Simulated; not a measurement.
# MoP in Pm-3m

```cif
data_MoP
_chemical_formula_sum 'Mo1 P1'
_space_group_name_H-M_alt 'Pm-3m'
_space_group_IT_number 221
_space_group_name_Hall '-P 4 2 3'
_cell_length_a 3.00276
_cell_length_b 3.00276
_cell_length_c 3.00276
_cell_angle_alpha 90.000
_cell_angle_beta 90.000
_cell_angle_gamma 90.000
loop_
_atom_site_label
_atom_site_type_symbol
_atom_site_symmetry_multiplicity
_atom_site_Wyckoff_symbol
_atom_site_fract_x
_atom_site_fract_y
_atom_site_fract_z
_atom_site_occupancy
Mo1 Mo 1 a 0.00000 0.00000 0.00000 1
P1 P 1 b 0.50000 0.50000 0.50000 1
```

Task: Do the factor-group analysis of the Γ-point phonons.

Result: Point group m-3m, 2 atoms in the primitive cell, 6 modes. Γ = 2T1u. Acoustic: T1u. IR active: T1u. Raman active: none. Silent: none. (Labels as in phonopy's character tables, standard setting.)

Relaxed structure: PBE, not spin-polarised, no dispersion term. This is a model phase: the elements were set into a structure type, and it need not exist. Worked out with spglib and pymatgen to 0.01 Å.
